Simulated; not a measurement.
Mo2N (anti-anatase) was relaxed and computed twice (plane waves, PAW), once with LDA and once with PBEsol.

```tsv
	run 1	run 2
cell	a = b = 4.1910 Å, c = 7.9072 Å, α = β = γ = 90.00°	a = b = 4.214 Å, c = 7.951 Å, α = β = γ = 90.00°
ΔH_f (eV/atom)	-0.53	-0.40
B₀ by P(V) fit (GPa)	327	313
highest Γ mode, no LO–TO term (cm⁻¹)	654	641
```

Problem. Which run used which functional?

Solution. Run 1 is LDA, run 2 is PBEsol.

Standing as an ambient phase not checked: Mo2N, anti-anatase. All cells were relaxed under the symmetry of their starts (and spin orders); under PBEsol this one has an imaginary Γ mode (39i cm⁻¹), so there it is a saddle point that symmetry holds, not a minimum. Named crystals with no word on spin ran without spin polarisation. Spin–orbit coupling is left out wherever it is not named.

Potentials: the earlier of the program's two PAW sets. The files were generated under PBE; for other functionals the program regenerates the frozen cores, and for LDA and PBEsol the local potential too.

The program is a plane-wave DFT code.

Formation energies count from the lowest solids of the elements computed at the same level, not from gases.
